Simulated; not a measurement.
Input:

AgBr:
```cif
data_Ag4Br4
_chemical_formula_sum 'Ag4 Br4'
_space_group_name_H-M_alt 'Fm-3m'
_space_group_IT_number 225
_space_group_name_Hall '-F 4 2 3'
_cell_length_a 5.78480
_cell_length_b 5.78480
_cell_length_c 5.78480
_cell_angle_alpha 90.000
_cell_angle_beta 90.000
_cell_angle_gamma 90.000
loop_
_atom_site_label
_atom_site_type_symbol
_atom_site_symmetry_multiplicity
_atom_site_Wyckoff_symbol
_atom_site_fract_x
_atom_site_fract_y
_atom_site_fract_z
_atom_site_occupancy
Ag1 Ag 4 b 0.50000 0.50000 0.50000 1
Br1 Br 4 a 0.00000 0.00000 0.00000 1
```
(The calculation used a cell of 2 atoms; values per cell refer to that cell.)

This is the r²SCAN-relaxed structure.

**Question.** All from r²SCAN (plane waves, PAW), unless another level is named. Predict the Young's modulus.

**Answer.** 28.2 GPa.

**Question.** Next, the vibrational entropy at 300 K?

**Answer.** 53.2 J/(K·mol of atoms).

**Question.** And the zero-point energy?

**Answer.** 13.9 meV/atom.

The r²SCAN relaxation kept the symmetry of its start; phonons on a q-mesh show no instability. No spin polarisation was allowed.

Potentials: the later of the program's two PAW sets.
